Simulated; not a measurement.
SiSnO3 in space group P4mm (No. 99; Si on 1b, Sn on 1a, O on 1b, O on 2c) under volume change, DFT-r²SCAN with PAW potentials, shape and atoms relaxed at each volume.

| V (Å³/atom) | E − E(relaxed) (meV/atom) | P (GPa) | gap on the k-mesh (eV) |
|---|---|---|---|
| 10.347 | 34.1 | 11.59 | 1.08 |
| 10.688 | 14.4 | 7.10 | 1.12 |
| 11.029 | 3.4 | 3.28 | 1.20 |
| 11.370 | 0.0 | 0.01 | 1.31 |
| 11.712 | [?] | [?] | [?] |
| 12.053 | [?] | [?] | [?] |
| 12.394 | 25.1 | -7.28 | 1.58 |

Q: Fill in the missing entries.

A: 
- 11.712, E − E(relaxed) (meV/atom): 3.1
- 11.712, P (GPa): -2.81
- 11.712, gap on the k-mesh (eV): 1.41
- 12.053, E − E(relaxed) (meV/atom): 11.7
- 12.053, P (GPa): -5.24
- 12.053, gap on the k-mesh (eV): 1.51

Q: What does a third-order Birch–Murnaghan fit give for V₀, B₀ and B′?

A: V₀ = 11.37 Å³/atom, B₀ = 101 GPa, B′ = 4.1.

Q: How does the gap respond to compression, on average over the whole volume range?

A: A straight line through all seven volumes gives dE_g/d ln V ≈ 3.0 eV. Dividing by B₀ turns this into a rough −(dE_g/d ln V)/B₀ ≈ -30 meV/GPa (for the gap sampled on this mesh). Close to equilibrium the slope is steeper than this average.

A made-up cell: these elements were put on the sites of a structure type; neither database checked (COD, Materials Project) lists it. Whether it is the stable phase at ambient conditions was not checked. The cell was relaxed with r²SCAN under the symmetry of its start; its stability against distortions is not shown here. Spin–orbit coupling is left out wherever it is not named.

Potentials: the later of the program's two PAW sets.
